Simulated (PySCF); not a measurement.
## C4H4S2 (SMILES C=C1SC=CS1): properties at several levels of theory

**Molecular properties.** Dipole moment: 1.30 D (PBE/def2-TZVP, PySCF) [1]. Dipole moment: 1.36 D (r2SCAN/def2-TZVP, PySCF) [1]. Highest occupied level: -4.58 eV (PBE/def2-TZVP, PySCF) [1]. Highest occupied level: -4.72 eV (r2SCAN/def2-TZVP, PySCF) [1]. Mean static polarisability: 83.3 bohr³ (PBE/def2-TZVP, PySCF) [1]. Mean static polarisability: 82.3 bohr³ (r2SCAN/def2-TZVP, PySCF) [1]. Orbital gap: 3.25 eV (PBE/def2-TZVP, PySCF) [1]. Orbital gap: 3.58 eV (r2SCAN/def2-TZVP, PySCF) [1].

[1] gas phase, geometry TPSSh-D3(BJ)/def2-SVP.

Levels differ between rows, so values are not all on one footing.
